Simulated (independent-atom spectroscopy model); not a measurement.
Calculated: specular X-ray reflectivity by Parratt recursion with Névot-Croce roughness and Henke factors; no beam divergence or background; θ is the grazing angle of incidence, not 2θ. Photon energy 10000 eV (λ = 1.2398 Å).

Task: A film of MoS₂ lies on Si (density 2.33 g/cm³, roughness 0.38 nm). What thickness, density and surface roughness give this curve?

| θ (°) | log₁₀ R |
| --- | --- |
| 0.1 | -0.01 |
| 0.15 | -0.02 |
| 0.2 | -0.09 |
| 0.25 | -0.32 |
| 0.3 | -0.99 |
| 0.35 | -2.18 |
| 0.4 | -1.81 |
| 0.45 | -1.84 |
| 0.5 | -2.28 |
| 0.55 | -3.09 |
| 0.6 | -2.88 |
| 0.65 | -2.66 |
| 0.7 | -2.81 |
| 0.75 | -3.31 |
| 0.8 | -3.91 |
| 0.85 | -3.47 |
| 0.9 | -3.32 |
| 0.95 | -3.50 |
| 1 | -4.04 |
| 1.05 | -4.47 |
| 1.1 | -3.99 |
| 1.15 | -3.86 |
| 1.2 | -4.06 |
| 1.25 | -4.62 |
| 1.3 | -4.97 |
| 1.35 | -4.47 |
| 1.4 | -4.35 |
| 1.45 | -4.55 |
| 1.5 | -5.14 |
| 1.55 | -5.45 |
| 1.6 | -4.93 |
| 1.65 | -4.81 |
| 1.7 | -5.02 |
| 1.75 | -5.63 |
| 1.8 | -5.92 |
| 1.85 | -5.37 |
| 1.9 | -5.26 |
| 1.95 | -5.47 |
| 2 | -6.09 |
| 2.05 | -6.40 |

Result: The curve was made with thickness 14.1 nm, density 4.66 g/cm³ and roughness 0.42 nm. In a fit the fringe spacing fixes the thickness, the fringe contrast, and the critical angle where the film's is the higher one, the density, and the decay at high angle the roughness. Three successive clear minima on this grid, from 1.3° to 1.8°, give λ/(2Δsin θ) ≈ 14 nm without a refraction correction.
